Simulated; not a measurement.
Input:

Starting cell, hypothetical TaN (space group Pm-3m):

```
TaN
1.0
    8.42638     0.00000     0.00000
    4.21319     4.21319     0.00000
    0.00000     0.00000     4.21319
Ta N
6 6
Direct
  0.75000   0.50000   0.50000
  0.25000   0.50000   0.50000
  0.25000   0.00000   0.50000
  0.75000   0.00000   0.50000
  0.00000   0.50000   0.00000
  0.50000   0.50000   0.00000
  0.25000   0.00000   0.00000
  0.75000   0.00000   0.00000
  0.75000   0.50000   0.00000
  0.25000   0.50000   0.00000
  0.00000   0.00000   0.50000
  0.50000   0.00000   0.50000
```

A phonon eigenvector at M = (0.5, 0.5, 0.0) is frozen into this cell: atom i moves by Q times the vector below, so Q is the largest atomic displacement, in Å. The cell is held. (q is in reciprocal vectors of the primitive cell; the cell shown is doubled to hold the pattern.)

| atom | x | y | z |
|---|---|---|---|
| Ta1 | 0.000 | 1.000 | 0.000 |
| Ta2 | 0.000 | -1.000 | 0.000 |
| Ta3 | -1.000 | 0.000 | 0.000 |
| Ta4 | 1.000 | 0.000 | 0.000 |
| N7 | -0.057 | 0.000 | 0.000 |
| N8 | 0.057 | 0.000 | 0.000 |
| N9 | 0.000 | 0.057 | 0.000 |
| N10 | 0.000 | -0.057 | 0.000 |

Atoms not listed stay in place.

Level of theory: PBEsol (plane waves to 420 eV, PAW, scalar-relativistic). k mesh 11×11×11 (Γ-centred), Fermi-Dirac smearing 0.05 eV. The energy includes the smearing's −TS. With partly filled bands, energies and forces of such displacements shift with the k mesh and the smearing. Spin-orbit coupling is left out, though Ta is heavy. TaN is run without spin polarisation. TaN was placed on the given prototype; in this space group it isn't among the measured cells at hand, so it is a hypothetical phase, unless it forms under other conditions; the measured ambient cells at hand have space group No. 189. TaN was relaxed with its symmetry unable to fall. The zero of ΔE is the undisplaced structure.

The scan covers Q from -0.110 to 0.110 Å in 13 points.

Which space group does the distorted structure have?

P4/mbm (No. 127), lowered from Pm-3m.

What is the energy change at Q = 0.110 Å?

24.1 meV/cell.

(A displaced cell: forces are minus the slopes of the energy, force constants its curvatures, and phonons follow from these.)
